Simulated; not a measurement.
Input file for the unnamed code:

Unnamed-code input:
```yaml
crystal:
  lattice:
    - [2.0062373584, 1.1583016789, 6.5477220695]
    - [-2.0062373584, 1.1583016789, 6.5477220695]
    - [0.0, -2.3166033578, 6.5477220695]
  atoms:
    - { symbol: Al, position: [0.0003122191, 0.0003122191, 0.0003122191] }
    - { symbol: Ga, position: [0.4998066114, 0.4998066114, 0.4998066114] }
    - { symbol: As, position: [0.8751185074, 0.8751185074, 0.8751185074] }
    - { symbol: As, position: [0.3747456621, 0.3747456621, 0.3747456621] }
kpoints:
  mp_grid: { grid: [8, 8, 8] }
hamiltonian:
  xc: r2scan
  pseudopotentials: { kind: paw }
scf:
  occupations: { method: gaussian, width: 0.01 }
relax:
  f_tol: 0.01
  max_steps: 60
  cell: { stress_tol: 0.008 }
output: { eigenvalues: true }
```

Output (shortened):

```
Relaxation: its limit of steps is 60 (relax.max_steps)
basis.fft_grid_basis auto: the FFT boxes are laid along the combinations [[1, 0, -1], [0, 1, -1], [0, 0, 1]] of the cell's own vectors, 4.012, 4.012 and 6.945 …
Pseudopotentials: kind: paw
Pseudopotential: Al, paw, valence charge 3
Pseudopotential: Ga, paw, valence charge 13
Pseudopotential: As, paw, valence charge 15
Functional definition: r2SCAN
Crystal: 4 atoms, lattice volume = 91.295 Å³
Basis set: ecut = 500 eV, 2345 PW (Γ), FFT grids on a1−a3, a2−a3, a3, exchange–correlation on 120×120×216 points (64 copies of the dense FFT grid, shifted against one another)
Bands: 28, of which v1, the nominal top of the filled ones, is band 23 counted from 1 (22 counted from 0)
Symmetry: 6 space group operations
Space group: R3m (ITA 160), of the structure as read, at distance tolerance 4.5e-5 Å
k-points: 65 of 512 (time reversal used)
PAW frozen core: Al, regenerated for the run's functional
PAW frozen core: Ga, regenerated for the run's functional
PAW frozen core: As, regenerated for the run's functional
Initial wavefunctions: pseudopotential atomic-orbital guess
Eigensolver: davidson
Functional: x = r2scan, c = r2scan; τ floored in thin density (d = 2e-4 eV/Å³)
all-band conjugate gradients solve this SCF's bands
SCF 1 converged in 8 iterations: F = -14061.987600 eV  dr2 = 7.49e-9
relax step   1: F+E_penalty+E_count = -14061.98760017 eV  Δ(F+E_penalty+E_count) = +0.000e0 eV  max|allowed force component| = 1.394e-3 eV/Å  Δτ_max = 0.0000 Å  P = +0.005 GPa  Ω = 91.295 Å³  (8 SCF iters, dr2 threshold 1.00e-7 eV, accepted)
density extrapolation: transplant  |δρ|_rms = 3.906e-2 e/Å³  SAD shift = 1.438e-3 e/Å³
Crystal: 4 atoms, lattice volume = 91.301 Å³
Initial density: handed on by an earlier stage of this run
Initial wavefunctions: those handed on with the density
SCF 2 converged in 5 iterations: F = -14061.987601 eV  dr2 = 3.46e-10
relax step   2: F+E_penalty+E_count = -14061.98760114 eV  Δ(F+E_penalty+E_count) = -9.682e-7 eV  max|allowed force component| = 1.677e-3 eV/Å  Δτ_max = 0.0004 Å  P = +0.000 GPa  Ω = 91.301 Å³  energy of the carried Pulay correction = -8.839e-7 eV  (5 SCF …
Crystal: 4 atoms, lattice volume = 91.301 Å³
Initial wavefunctions: pseudopotential atomic-orbital guess (no wavefunctions were taken with the density)
SCF 3 converged in 8 iterations: F = -14061.987602 eV  dr2 = 2.01e-13
relax step   3: F+E_penalty+E_count = -14061.98760171 eV  Δ(F+E_penalty+E_count) = -5.748e-7 eV  max|allowed force component| = 1.674e-3 eV/Å  Δτ_max = 0.0000 Å  P = +0.000 GPa  Ω = 91.301 Å³  stress off target by 5.17e-3 GPa  SCF on the basis re-selected at …
SCF converged after 8 iterations
Stability not checked: this state was not tested for a lower state beside it, because too few of the mixer's solves of this state at the end of the SCF gave a …
Free energy (F): -14061.987602 eV
Harris-Foulkes:  -14061.987602 eV  (|F-HF|=0.00e0)
Internal energy: -14061.987602 eV  (E = F + TS)
E sigma→0 (E₀):  -14061.987602 eV
Fermi energy:    7.621880 eV
--- Per-component energies (eV) ---
  E_band       = -619.163871
  E_kinetic    = 345.222431
  E_local      = -6404.303231  (includes V_loc(G=0)·N_el)
  E_nonlocal   = -902.922705
  E_hartree    = 3289.645550
  E_xc         = -247.700602
  E_vxc        = -259.399030  (∫ρ·V_xc dr)
  E_paw        = -6173.476794  (= ΣΔE_a)
  E_vpaw       = 9.901460  (= ΣTr[D̂ρ^β])
  E_aug_tail   = -0.000050  (compensation charges beyond the density's cutoff)
  E_vtau       = 13.046147  (kinetic-family band-sum trace: ∫τ·v_τ [+ j·A + Jᵃ·Aᵃ] dr)
  E_ewald      = -3964.824207
  E_core_change = -3.627993  (= ΣΔE_core)
  E_smearing   =  0.000000  (= −TS)
  E_closure    = 0.000000  (closes the sum)
  Σ components = -14061.987602   (vs F -14061.987602, Δ=0.00e0)
--- Forces (eV/Å), atoms counted from 1 ---
  atom   1  Al     0.00000000     0.00000000     0.00167075
  atom   2  Ga     0.00000000     0.00000000     0.00096576
  atom   3  As     0.00000000     0.00000000    -0.00141671
  atom   4  As     0.00000000     0.00000000    -0.00123365
  max |Σ_I F_I| component: 1.38e-5 eV/Å
--- Stress (GPa, compression-positive) ---
        0.003021       0.000000       0.000000
        0.000000       0.003021       0.000000
        0.000000       0.000000      -0.005166
  P = ⅓ Tr σ = 0.0003 GPa (0.003 kbar)
  The stress holds the Pulay correction. Without it, at fixed plane waves, as pw.x and ABINIT print it: P = -0.0240 GPa
  The stress includes an estimate of the error left by incomplete SCF convergence (largest component 0.0000 GPa).
--- Band table (eV; the first three rows and the last of 65) ---
  k-point 0: bands = ["-28.5174", "-28.5174", "-28.4947", "-28.4911", "-28.4911", "-28.3581", "-28.3447", "-28.3447", "-28.3260", "-28.3260", "-8.1000", "-8.0456", "-8.0456", "-7.9729", "-7.9729", "-5.7786", "-4.1121", "0.7261", "5.9089", "5.9089", "6.9277", …
  k-point 1: bands = ["-28.5174", "-28.5171", "-28.4946", "-28.4911", "-28.4911", "-28.3579", "-28.3448", "-28.3447", "-28.3260", "-28.3258", "-8.1009", "-8.0502", "-8.0414", "-7.9750", "-7.9724", "-5.6171", "-4.0128", "0.8431", "4.8615", "5.5480", "5.7190", …
  k-point 2: bands = ["-28.5174", "-28.5166", "-28.4943", "-28.4913", "-28.4911", "-28.3576", "-28.3450", "-28.3447", "-28.3260", "-28.3252", "-8.1096", "-8.0539", "-8.0320", "-7.9797", "-7.9707", "-5.1585", "-3.7696", "1.0587", "3.4766", "3.7460", "5.3470", …
  k-point 64: bands = ["-28.5174", "-28.5174", "-28.4947", "-28.4911", "-28.4911", "-28.3581", "-28.3447", "-28.3447", "-28.3260", "-28.3260", "-8.1020", "-8.0456", "-8.0456", "-7.9728", "-7.9728", "-5.2640", "-4.9520", "2.8448", "3.4864", "6.1901", "6.1901", …
  band table: 28 of 28 bands, residual norms ≤ 1.0e-3 eV
--- Relaxed structure (2 steps of the walk, 2 accepted, 1 SCFs on fresh bases) ---
  F+E_penalty+E_count = -14061.98760171 eV   max|allowed force component| = 1.674e-3 eV/Å   (the final SCF, on the basis selected at the relaxed cell)
to start a new deck from the relaxed geometry:
  cell:  # Å, volume = 91.3005 Å³
    - [2.005993817408164, 1.1581610704733283, 6.549731658605291]
    - [-2.005993817408164, 1.1581610704733283, 6.549731658605291]
    - [0.0, -2.3163221409466574, 6.549731658605291]
  atoms:
    - { symbol: Al, position: [0.00029157244236921296, 0.00029157244236921296, 0.00029157244236921296] }
    - { symbol: Ga, position: [0.4997993726224719, 0.4997993726224719, 0.499799372622472] }
    - { symbol: As, position: [0.8751272778078008, 0.8751272778078008, 0.8751272778078009] }
    - { symbol: As, position: [0.37476477712735823, 0.37476477712735823, 0.3747647771273583] }
```

Cost: very roughly 110 core-seconds on shared cores.

The first step of the workflow began from a Materials Project structure, measured or hypothetical; the Crystallography Open Database copy checked does not list it. With Al and Ga taken as one species the cell has the higher symmetry F-43m, so it may be an ordered model of a mixed-site phase. Whether it is the stable phase at ambient conditions was not checked. Symmetry was held in the r²SCAN relaxation; its stability against distortions is not shown here. Spin–orbit coupling is left out wherever it is not named.

Potentials: the later of the program's two PAW sets.

The unnamed code is a plane-wave DFT program.
